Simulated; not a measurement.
GdScO3 (cubic perovskite, space group No. 221) under volume change, plane-wave PAW PBEsol, scaled uniformly.

```tsv
V (Å³/atom)	E − E(relaxed) (meV/atom)	P (GPa)	gap on the k-mesh (eV)
11.467	…	…	…
11.845	27.0	12.06	1.27
12.223	6.4	5.55	1.22
12.601	0.0	0.00	1.16
12.979	…	…	…
13.357	21.8	-8.78	1.05
13.735	46.7	-12.23	0.96
```

Task: Complete the blanks.

Result: 
- 12.979, E − E(relaxed) (meV/atom): 5.8
- 12.979, P (GPa): -4.74
- 12.979, gap on the k-mesh (eV): 1.11
- 11.467, E − E(relaxed) (meV/atom): 64.2
- 11.467, P (GPa): 19.70
- 11.467, gap on the k-mesh (eV): 1.32

Task: What does a third-order Birch–Murnaghan fit give for V₀, B₀ and B′?

Result: V₀ = 12.60 Å³/atom, B₀ = 171 GPa, B′ = 4.3.

Task: How does the gap respond to volume on average between the smallest and the largest cell, and what does that slope make per GPa with B₀?

Result: dE_g/d ln V ≈ -2.0 eV, so dE_g/dP = −(dE_g/d ln V)/B₀ ≈ 12 meV/GPa (for the gap sampled on this mesh).

Space group Pm-3m (cubic perovskite). The cell is a constructed one: a structure type filled with these elements; neither database checked (COD, Materials Project) lists it. COD files the formula under space group No. 62. Whether it is the stable phase at ambient conditions was not checked. The PBEsol relaxation kept the symmetry of its start. At this level the phase is dynamically unstable (imaginary phonons). The final state is ferromagnetic, chosen from 3 collinear starts compared on coarse meshes (ties went to the first, and starts can fall back to one state), not a proven ground state. The 4f shell is in the valence, and the state reached may lie above the lowest one. No Hubbard U is applied. Scalar-relativistic: spin–orbit coupling is off unless named, which matters more the heavier the elements.

Potentials: the earlier of the program's two PAW sets. The files were generated under PBE; for other functionals the program regenerates the frozen cores, and for LDA and PBEsol the local potential too.
